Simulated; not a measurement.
LaTe$_{2}$:
```yaml
crystal:
  lattice:
    - [4.56862, 0.00000, 0.00000]
    - [0.00000, 4.56862, 0.00000]
    - [0.00000, 0.00000, 9.27285]
  atoms:
    - { symbol: Te, position: [0.00000, 0.00000, 0.00000] }
    - { symbol: Te, position: [0.50000, 0.50000, 0.00000] }
    - { symbol: Te, position: [0.50000, 0.00000, 0.63364] }
    - { symbol: Te, position: [0.00000, 0.50000, 0.36636] }
    - { symbol: La, position: [0.50000, 0.00000, 0.27334] }
    - { symbol: La, position: [0.00000, 0.50000, 0.72666] }
```

Relaxed with PBE. Special points in fractions of this cell's reciprocal vectors: Γ (0.000, 0.000, 0.000); X (0.000, 0.500, 0.000); M (0.500, 0.500, 0.000); Z (0.000, 0.000, 0.500); R (0.000, 0.500, 0.500); A (0.500, 0.500, 0.500).

Question: List the band energies nearest the Fermi level at these points for plane-wave PAW PBE.

Answer: In eV from the Fermi level; about four levels below and three above (degenerate sets whole), none deeper than 8.9 eV; points with the same levels are listed once.

| k | below | above |
|---|---|---|
| Γ | -1.10 -1.10 -0.40 -0.10 | 0.73 0.73 1.03 |
| X | -2.16 -2.16 -1.70 -1.70 | 1.36 1.36 1.48 1.48 |
| M | -2.42 -2.42 -1.66 -1.66 | 1.33 1.33 1.44 1.44 |
| Z | -2.21 -2.21 -1.62 -1.04 -1.04 | 0.31 0.78 0.78 |
| R | -2.02 -2.02 -1.00 -1.00 | 1.36 1.36 1.44 1.44 |
| A | -1.99 -1.99 -1.73 -1.73 | 1.40 1.40 1.40 1.40 |

Space group P4/nmm. The workflow started from an entry of the Crystallography Open Database (COD), which files this formula under 2 space groups. Its standing as an ambient phase is unchecked. Symmetry was held in the PBE relaxation; whether a distortion lowers the energy is not shown. Scalar-relativistic: spin–orbit coupling is off unless named, which matters more the heavier the elements.

Potentials: the later of the program's two PAW sets.
